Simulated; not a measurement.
**Property card for two-dimensional Co$_{2}$MoTe$_{4}$**

Co₂MoTe₄:
```xyz
7
Lattice="5.6913 0.0000 0.0000 0.0000 5.6913 0.0000 0.0000 0.0000 32.0000" Properties=species:S:1:pos:R:3 pbc="T T F"
Mo     0.0000     0.0000    16.0000
Co     0.0000     2.8457    16.0000
Co     2.8457     0.0000    16.0000
Te     4.2145     1.4768    17.5177
Te     1.4768     4.2145    17.5177
Te     1.4768     1.4768    14.4823
Te     4.2145     4.2145    14.4823
```
The run is spin-polarised; directions of the spins, atom by atom: 0 ↑ ↓ 0 0 0 0.
The layer is periodic in x and y and isolated along z.

Method: PBE in a plane-wave PAW code. Lattice and atoms are relaxed at this level; other levels are named.

Structure:

```json
{
 "In-plane lattice": "a = 5.691 Å",
 "distance_between_the_outermost_nuclei": "3.04 Å"
}
```

Electronic structure:

```json
{
  "electronic_character": "metallic",
  "work_function": "4.36 eV"
}
```

Magnetism:

```json
{
  "magnetic_order": "antiferromagnetic",
  "net_moment": "0.00 μB per atom"
}
```

Space group P-42m (Cu2WS4-type). The layer was typed in or built on a layer type; whether it exists free-standing was not checked. The cell was relaxed with PBE under the symmetry of its start, as lowered by the spin order; its stability against distortions is not shown here. The final state is antiferromagnetic, chosen from 3 collinear starts compared on coarse meshes (ties went to the first, and starts can fall back to one state), not a proven ground state. The program gave a warning on the electronic state, which may not be the lowest. No Hubbard U is applied. Scalar-relativistic: spin–orbit coupling is off unless named, which matters more the heavier the elements.

Potentials: the later of the program's two PAW sets.
